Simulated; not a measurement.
Data:

InAs:
```cif
data_AsIn
_chemical_formula_sum 'As1 In1'
_space_group_name_H-M_alt 'P 1'
_space_group_IT_number 1
_cell_length_a 4.06605
_cell_length_b 4.06605
_cell_length_c 4.06605
_cell_angle_alpha 60.000
_cell_angle_beta 60.000
_cell_angle_gamma 60.000
loop_
_space_group_symop_operation_xyz
  'x, y, z'
loop_
_atom_site_label
_atom_site_type_symbol
_atom_site_fract_x
_atom_site_fract_y
_atom_site_fract_z
_atom_site_occupancy
As1 As 0.00000 0.00000 0.00000 1
In1 In 0.50000 0.50000 0.50000 1
```

This is the PBE-relaxed structure.

All from the unnamed program at the PBE level (PAW), unless another level is named. Give the formation energy from the elements (no fitted shifts).

-0.041 eV/atom.

Next, the density of states at the Fermi level?

0.64 states/eV per atom (mean over ±0.08 eV).

Predict the gap with spin–orbit coupling.

none (metallic).

Space group Fm-3m (rock salt). A made-up cell: these elements were put on the sites of a structure type; the Crystallography Open Database copy checked does not list it. It is not the phase usual at ambient conditions (space group No. 216). The cell was relaxed with PBE under the symmetry of its start; of distortions, only those at the zone centre were tested. The volume moved by 17 % from the start of the relaxation. The references are the lowest solids computed at this level, not always the standard phases. Spin–orbit coupling is left out wherever it is not named.

Potentials: the later of the program's two PAW sets.
